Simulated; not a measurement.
A distorted cell of Cs2SnI6 (K2PtCl6 type, space group Fm-3m):

```xyz
9
Lattice="0.0000 5.8120 5.8120 5.8120 0.0000 5.8120 5.8120 5.8120 0.0000" Properties=species:S:1:pos:R:3 pbc="T T T"
Cs     2.9060     2.9060     2.9060
Cs     8.7179     8.7179     8.7179
Sn     0.0000     0.0000     0.0000
I      2.8738     5.8120     5.8120
I      8.7501     5.8120     5.8120
I      5.8120     2.8738     5.8120
I      5.8120     8.7501     5.8120
I      5.8120     5.8120     2.8738
I      5.8120     5.8120     8.7501
```

Computed with r2SCAN (plane waves to 500 eV, PAW, scalar-relativistic). k mesh 5×5×5 (Γ-centred), Fermi-Dirac smearing 0.05 eV. E stands for the smeared free energy. Compression counts positive. Cs2SnI6 was relaxed with its symmetry unable to fall. Spin-orbit coupling is left out, though I is heavy.

**Question.** What is the stress tensor (GPa)?

**Answer.** 
```
   0.66     0.00     0.00
   0.00     0.66     0.00
   0.00     0.00     0.66
```
The pressure, a third of the trace, is 0.66 GPa.

**Question.** It is the relaxed cell scaled evenly to V/V₀ = 0.947, atoms relaxed where free. What is its energy relative to the relaxed cell?

**Answer.** 4.8 meV/atom.

(A scan under strain: stresses follow from slopes of the energy per volume, elastic moduli from its curvatures.)
